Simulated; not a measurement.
BaInHO2 (P4/mmm) was relaxed and computed twice (plane waves, PAW), once with PBEsol and once with r²SCAN.

```csv
,run 1,run 2
cell,"a = b = 4.2973 Å, c = 3.9190 Å, α = β = γ = 90.00°","a = b = 4.284 Å, c = 3.881 Å, α = β = γ = 90.00°"
gap (eV),1.31,0.71
ΔH_f (eV/atom),-1.75,-1.59
B₀ by P(V) fit (GPa),106,104
K_Hill (GPa),108,106
G_Hill (GPa),64.0,61.0
electron conductivity mass (mₑ),0.23,0.19
Θ_D (K),424,413
```

Question: Which run used which functional?

Answer: Run 1 is r²SCAN, run 2 is PBEsol.

Typed or built starts, not in the databases checked: BaInHO2, P4/mmm (Ba on 1d, In on 1a, O on 2f, H on 1b). Unstable at this level: BaInHO2, P4/mmm (Ba on 1d, In on 1a, O on 2f, H on 1b) with PBEsol. All cells were relaxed under the symmetry of their starts (and spin orders); stability against distortions was not tested throughout. Spin–orbit coupling is left out wherever it is not named.

Potentials: the earlier of the program's two PAW sets. The files were generated under PBE; for other functionals the program regenerates the frozen cores, and for LDA and PBEsol the local potential too.

The program is a plane-wave DFT code.

Formation energies count from the lowest solids of the elements computed at the same level, not from gases.
